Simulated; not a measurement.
An input:

Input:
```yaml
crystal:
  lattice:
    - [-4.3978735025, 4.3978735025, 4.3978735025]
    - [4.3978735025, -4.3978735025, 4.3978735025]
    - [4.3978735025, 4.3978735025, -4.3978735025]
  atoms:
    - { symbol: Ga, position: [0.75, 0.25, 0.5] }
    - { symbol: Ga, position: [0.25, 0.75, 0.5] }
    - { symbol: Ga, position: [0.5, 0.75, 0.25] }
    - { symbol: Ga, position: [0.5, 0.25, 0.75] }
    - { symbol: Ga, position: [0.25, 0.5, 0.75] }
    - { symbol: Ga, position: [0.75, 0.5, 0.25] }
    - { symbol: Ga, position: [0.0, 0.0, 0.3288327974] }
    - { symbol: Ga, position: [0.0, 0.0, 0.6711672026] }
    - { symbol: Ga, position: [0.0, 0.6711672026, 0.0] }
    - { symbol: Ga, position: [0.0, 0.3288327974, 0.0] }
    - { symbol: Ga, position: [0.6711672026, 0.6711672026, 0.6711672026] }
    - { symbol: Ga, position: [0.3288327974, 0.3288327974, 0.3288327974] }
    - { symbol: Ga, position: [0.6711672026, 0.0, 0.0] }
    - { symbol: Ga, position: [0.3288327974, 0.0, 0.0] }
    - { symbol: Pt, position: [0.6589535208, 0.6589535208, 0.0] }
    - { symbol: Pt, position: [0.3410464792, 0.3410464792, 0.0] }
    - { symbol: Pt, position: [0.0, 0.6589535208, 0.6589535208] }
    - { symbol: Pt, position: [0.0, 0.3410464792, 0.3410464792] }
    - { symbol: Pt, position: [0.6589535208, 0.0, 0.6589535208] }
    - { symbol: Pt, position: [0.3410464792, 0.0, 0.3410464792] }
kpoints:
  mp_grid: { grid: [7, 7, 7] }
hamiltonian:
  xc: r2scan
  pseudopotentials: { kind: paw }
scf:
  occupations: { method: gaussian, width: 0.1 }
relax:
  f_tol: 0.01
  max_steps: 60
  cell: { stress_tol: 0.015 }
output: { eigenvalues: true }
```

Task: How many symmetry operations and irreducible k-points will the run report?

Result: 48 operations, 20 of 343 k-points.

Task: With a cutoff of 500 eV, how many plane waves at Γ?

Result: 8589.

It took roughly 6 core-minutes on shared server cores.

Space group Im-3m. The workflow started from a Materials Project entry (that database holds measured and hypothetical structures alike); the Crystallography Open Database copy checked does not list it. Its standing as an ambient phase is unchecked. The r²SCAN relaxation kept the symmetry of its start; its stability against distortions is not shown here. The run is not spin-polarised. Scalar-relativistic: spin–orbit coupling is off unless named, which matters more the heavier the elements.

Potentials: the later of the program's two PAW sets.

The program is a plane-wave DFT code.
